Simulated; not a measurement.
Here is the system:

Cs₂SnI₆:
Space group Fm-3m (No. 225); a = b = c = 11.960 Å, α = β = γ = 90.00°

| atom | site | symmetry | x | y | z |
|---|---|---|---|---|---|
| I | 24e | 4m.m | 0.0000 | 0.0000 | 0.2398 |
| Cs | 8c | -43m | 0.2500 | 0.2500 | 0.2500 |
| Sn | 4a | m-3m | 0.0000 | 0.0000 | 0.0000 |
(The calculation used a cell of 9 atoms; values per cell refer to that cell.)

This is the HSE06-relaxed structure.

All from DFT-HSE06 with PAW potentials, unless another level is named. Estimate the gap with spin–orbit coupling.

1.00 eV (at the special points and the edges found without it).

And the band gap?

1.17 eV (direct).

Next, the valence-band maximum?

at Γ.

The HSE06 relaxation kept the symmetry of its start. The hybrid was solved on a coarse mesh, the path and, where they were found, the r²SCAN edge points; its band edges are the extreme levels among these. Scalar-relativistic: spin–orbit coupling is off unless named, which matters more the heavier the elements.

Potentials: the later of the program's two PAW sets.
